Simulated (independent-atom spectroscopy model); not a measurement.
# Electron backscattering and penetration of BaNi₂As₂O₈

Material: BaNi₂As₂O₈, density 5.306 g/cm³ (from a cell in the Crystallography Open Database). Monte Carlo simulation with 6000 electron tracks, free-atom Dirac elastic cross sections and the Joy-Luo stopping power; no straggling, secondaries or channelling.

Beam tilt 30° from the normal.

| beam (keV) | backscatter coefficient | mean exit energy / beam energy | depth holding 99 % of tracks (nm) | median deposition depth (nm) | radius holding 90 % of exits (nm) |
| --- | --- | --- | --- | --- | --- |
| 2 | 0.31 | 0.68 | 44 | 13 | 23 |
| 3 | 0.31 | 0.69 | 80 | 24 | 43 |
| 10 | 0.33 | 0.70 | 530 | 160 | 310 |

Run: 0.50 s of CPU time on 1 thread of Intel(R) Xeon(R) Processor @ 2.60GHz (shared host), peak memory 0.87 GiB.
